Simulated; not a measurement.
Sb: stiffness from a series of strains

```xyz
2
Lattice="2.1506 1.2416 3.7440 -2.1506 1.2416 3.7440 0.0000 -2.4833 3.7440" Properties=species:S:1:pos:R:3 pbc="T T T"
Sb    0.0000    0.0000    2.6242
Sb    0.0000    0.0000    8.6078
```

Atoms are numbered in the order listed.

Structure: COD 9009654, as refined from experiment and not relaxed.

Spin–orbit coupling is left out, though it moves levels of the heavy atoms by tenths of an eV or more.

These are results of DFT, LDA, all-electron LAPW, scalar-relativistic, not measurements.

The runs use a Γ-centred 12×12×12 k mesh, Fermi–Dirac smearing of 0.03 eV, basis error target 0.5 meV/atom, no spin polarisation.

The strain is applied along the Cartesian axes of the cell as listed (the other components stay zero). Fractional coordinates are held (clamped ions).

σ is the change of stress from the unstrained cell, whose pressure is -0.82 GPa (positive in compression); in σ tension is positive, so slopes are stress–strain coefficients at that pressure. In a metal the k mesh adds noise.

Only quantities that a quadratic follows smoothly over the whole series are listed; rougher ones are left out.

```tsv
εxx = εyy	σzz (GPa)	σxx (GPa)
-0.0200	-1.80	-3.13
0.0000	0.00	0.00
0.0100	0.71	1.38
0.0200	1.34	2.63
```

Question: Fit the series and read off the stiffness at zero strain.

Answer: Least-squares fits y = p0 + p1 x + p2 x² to the rows give σzz (GPa): p1 = 78.4, p2 = -560; σxx (GPa): p1 = 144, p2 = -630. So C13 + C23 = 78 GPa and C11 + C12 = 144 GPa, for these axes.

Question: One run, at εxx = εyy = -0.0100, is withheld. Predict its row.

Answer: The fits give -0.85, -1.50; the run gave -0.82, -1.51.

Run times: 5 timed runs behind this (inputs of 2 atoms) took 57 to 78 s of wall time each (median 58 s), on one thread of Arm Neoverse V1 or Arm Neoverse V2. Launch command: `dft run input.yaml --threads 1 --pin off --max-ram 3072MiB --backend cpu --events-out ev --progress --plain --runs-dir out`. The hosts were shared with other jobs. The program was a development build.
